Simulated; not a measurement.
HfS2 (CdI2 type, P-3m1) at seven volumes, r²SCAN+D4 (plane waves, PAW), shape and atoms relaxed at each. One row is withheld.

```json
[
 {"V (Å³/atom)": "20.726", "P (GPa)": "3.83"},
 {"V (Å³/atom)": "21.409", "P (GPa)": "?"},
 {"V (Å³/atom)": "22.092", "P (GPa)": "0.90"},
 {"V (Å³/atom)": "22.776", "P (GPa)": "0.00"},
 {"V (Å³/atom)": "23.459", "P (GPa)": "-0.55"},
 {"V (Å³/atom)": "24.142", "P (GPa)": "-0.89"},
 {"V (Å³/atom)": "24.826", "P (GPa)": "-1.05"}
]
```

Fit the shown pressures and predict the withheld one.

Third-order Birch–Murnaghan: P = (3/2)B₀(x^(7/2) − x^(5/2))[1 + (3/4)(B′ − 4)(x − 1)] with x = (V₀/V)^(2/3). Least squares on the six rows gives V₀ = 22.794 Å³/atom, B₀ = 23.19 GPa, B′ = 12.89. At V = 21.409, x = 1.0427 and P = 2.12 GPa. The run itself gave 2.13 GPa.

The cell was relaxed with r²SCAN+D4 under the symmetry of its start. The run is not spin-polarised. Spin–orbit coupling is left out wherever it is not named.

Potentials: the later of the program's two PAW sets.
